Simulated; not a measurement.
In₃Sb: start and end of a relaxation

Recipe of this trial structure of In₃Sb: random cell by space group and Wyckoff sites (Im-3m, No. 229). Lengths were set from tabulated atomic sizes, so they are only a guess.

POSCAR.start

```
In Sb
1.0
    -3.07954    3.07954    3.07954
     3.07954   -3.07954    3.07954
     3.07954    3.07954   -3.07954
In Sb
3 1
Direct
  0.00000 0.50000 0.50000
  0.50000 0.00000 0.50000
  0.50000 0.50000 0.00000
  0.00000 0.00000 0.00000
```

Method: DFT PBE, scalar-relativistic, plane waves, PAW. Cutoff 420 eV, Gaussian smearing, Γ-centred meshes. Cell and atoms relax first on a coarse mesh and then on a finer one. In between, the cell is made exact in the group found at 0.06 Å. In metals the finer mesh still leaves noise of several meV/atom or more. The steps can't lower the symmetry of their start. No spin polarisation.

POSCAR.end

```
In Sb
1.0
    -3.08867    3.08867    3.08867
     3.08867   -3.08867    3.08867
     3.08867    3.08867   -3.08867
In Sb
3 1
Direct
  0.00000 0.50000 0.50000
  0.50000 0.00000 0.50000
  0.50000 0.50000 0.00000
  0.00000 0.00000 0.00000
```

The symmetry stays Im-3m (No. 229). The volume per atom grows by 0.9 %, from 29.2 to 29.5 Å³. The shortest distance goes from 3.08 Å (In–Sb and In–In) to 3.09 Å (In–Sb and In–In).

For In₃Sb, the volume per atom is 29.47 Å³. The density is 6.57 g/cm³, the energy over the elements is +0.08 eV/atom and the gap on the 10×10×10 mesh of the 4-atom cell is 0 eV (a metal).

The zero of energy is the elements' standard structures at the same level; no fitted shifts are applied. It can't be a ground state, since the elements alone are lower.

The last run used Gaussian smearing of 0.10 eV. These runs have no spin–orbit coupling, which can matter for Sb. A structure relaxed within its symmetry needn't be a true minimum. Another cell of In3Sb relaxed alike, in I4/mmm, lies 62 meV/atom lower, so this cell isn't the stable form at this level.

Wall times with 4 atoms in the input, where recorded: PBE single point, 3.1 s; PBE cell relaxation (3 runs), 5.6 s to 17 min each. They ran on one thread of Intel Xeon Platinum 8259CL (Skylake/Cascade Lake). Launch command: `dft run input.yaml --threads 1 --pin off --max-ram 2560MiB --backend cpu --events-out ev --progress --plain --runs-dir out`. The times give a sense of scale, and aren't a controlled comparison. The hosts were shared, so the times are rough. The program was a development build.
